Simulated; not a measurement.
CoN:
```
CoN
1.0
    0.00000     2.09880     2.09880
    2.09880     0.00000     2.09880
    2.09880     2.09880     0.00000
Co N
1 1
Direct
  0.00000   0.00000   0.00000
  0.75000   0.75000   0.75000
```

Relaxed with PBEsol. Special points in fractions of this cell's reciprocal vectors: Γ (0.000, 0.000, 0.000); X (0.500, 0.000, 0.500); U (0.625, 0.250, 0.625); K (0.375, 0.375, 0.750).

**Question.** List the band energies nearest the Fermi level at these points for DFT-PBEsol with PAW potentials.

**Answer.** In eV from the Fermi level; about four levels below and three above (degenerate sets whole), none deeper than 8.9 eV; … stands for higher levels left out; points with the same levels are listed once.

| k | below | above |
|---|---|---|
| Γ | -6.14 -6.14 -6.14 -2.00 -2.00 | 3.28 3.28 3.28 … |
| X | -2.84 -1.48 -0.55 -0.48 -0.48 | … |
| U | -3.04 -1.83 -1.07 -0.05 | 0.46 … |

Space group F-43m (zinc blende). The first step of the workflow began from a Materials Project structure, measured or hypothetical; the Crystallography Open Database copy checked does not list it. Whether it is the stable phase at ambient conditions was not checked. The cell was relaxed with PBEsol under the symmetry of its start; whether a distortion lowers the energy is not shown. The run is not spin-polarised.

Potentials: the later of the program's two PAW sets.
